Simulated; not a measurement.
CaF$_{2}$:
Space group Pnma (No. 62); a = 5.903 Å, b = 3.564 Å, c = 6.952 Å, α = β = γ = 90.00°

```csv
atom,site,symmetry,x,y,z
Ca,4c,.m.,0.2495,0.7500,0.3917
F,4c,.m.,0.4817,0.2500,0.1627
F,4c,.m.,0.1420,0.7500,0.0757
```

Relaxed with PBEsol.

### Question
Give the optical modes at the zone centre with their infrared activity from DFPT, PBEsol (plane waves, PAW).

### Answer
Transverse frequencies, without the LO–TO term; a row sums one degenerate level.

```
ω (cm⁻¹)  degeneracy  IR ((D/Å)²/amu)     activity  symmetry
--------  ----------  ---------------  -----------  --------
85                 1             0.00  IR-inactive        Au
105                1             3.38           IR       B1u
124                1             5.75           IR       B3u
130                1             0.00  IR-inactive        Ag
130                1             0.00  IR-inactive       B3g
151                1             0.00  IR-inactive       B1g
196                1            20.27           IR       B2u
198                1             0.00  IR-inactive       B2g
199                1             0.00  IR-inactive        Au
213                1             0.00  IR-inactive        Ag
213                1             0.00  IR-inactive       B1g
216                1             0.00  IR-inactive        Ag
233                1             0.00  IR-inactive       B3g
234                1             2.94           IR       B1u
240                1            17.27           IR       B3u
241                1             0.00  IR-inactive        Ag
255                1            13.47           IR       B1u
263                1             0.00  IR-inactive       B2g
276                1             4.00           IR       B3u
285                1             0.00  IR-inactive       B2g
293                1             0.00  IR-inactive        Au
306                1             0.01  IR-inactive       B3u
312                1             7.03           IR       B2u
312                1             0.00  IR-inactive       B2g
337                1             0.00  IR-inactive        Ag
338                1             0.00  IR-inactive       B3g
340                1             0.00  IR-inactive        Ag
343                1             4.11           IR       B1u
345                1             0.00  IR-inactive       B1g
347                1             0.00  IR-inactive       B2g
362                1             3.95           IR       B1u
386                1             0.00  IR-inactive       B2g
417                1             0.14           IR       B3u
```

### Question
How high does the top mode go among those that the LO–TO term moves?

### Answer
465 cm⁻¹ for q along x, 468 cm⁻¹ for q along y, 496 cm⁻¹ for q along z.

The workflow started from a Materials Project entry (that database holds measured and hypothetical structures alike); the Crystallography Open Database copy checked does not list it. It is not the phase usual at ambient conditions (space group No. 225). The PBEsol relaxation kept the symmetry of its start; whether a distortion lowers the energy is not shown.

Potentials: the earlier of the program's two PAW sets. The files were generated under PBE; for other functionals the program regenerates the frozen cores, and for LDA and PBEsol the local potential too.
